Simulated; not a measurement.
Computed properties of ZnO

ZnO:
```xyz
2
Lattice="2.6451 0.0000 0.0000 0.0000 2.6451 0.0000 0.0000 0.0000 2.6451" Properties=species:S:1:pos:R:3 pbc="T T T"
Zn     0.0000     0.0000     0.0000
O      1.3226     1.3226     1.3226
```

Space group Pm-3m (No. 221), CsCl type; conventional cell a = b = c = 2.645 Å, α = β = γ = 90.00°.

Method: DFT-r²SCAN with PAW potentials. The cell and atoms are relaxed at this level. Other levels are named where they apply.

Cell and energy:

```json
{
 "volume_per_atom": "9.25 Å³",
 "density": "7.30 g/cm³",
 "Formation energy from the elements (no fitted shifts)": "-0.87 eV/atom"
}
```

Electronic structure:

```json
{
  "electronic_character": "no gap, with almost no states at the Fermi level (zero-gap or semimetallic)",
  "Density of states at the Fermi level": "0.00 states/eV per atom (mean over ±0.08 eV)",
  "HSE06 gap on the r²SCAN cell": "0.85 eV (a hybrid on a coarse mesh can open a false gap in a semimetal)"
}
```

Mechanics:

```json
{
  "Bulk modulus (Birch–Murnaghan fit)": "189 GPa",
  "Pressure derivative B′": "4.6",
  "Elastic constants (relaxed ions, GPa)": "C11 = 498, C12 = 34.1, C44 = -72.7",
  "mechanical_stability": "unstable (C has a negative eigenvalue)"
}
```

Charges:

```json
{
  "bader_charges": "Zn +1.27, O -1.27 e"
}
```

The cell is a constructed one: a structure type filled with these elements; neither database checked (COD, Materials Project) lists it. It is not the phase usual at ambient conditions (space group No. 186). The r²SCAN relaxation kept the symmetry of its start. As this level gives no gap, shear constants depend on the k-mesh and smearing (Fermi–Dirac, 0.1 eV here). The references are the lowest solids computed at this level, not always the standard phases (solids in place of the gases).

Potentials: the earlier of the program's two PAW sets. The files were generated under PBE; for other functionals the program regenerates the frozen cores, and for LDA and PBEsol the local potential too.
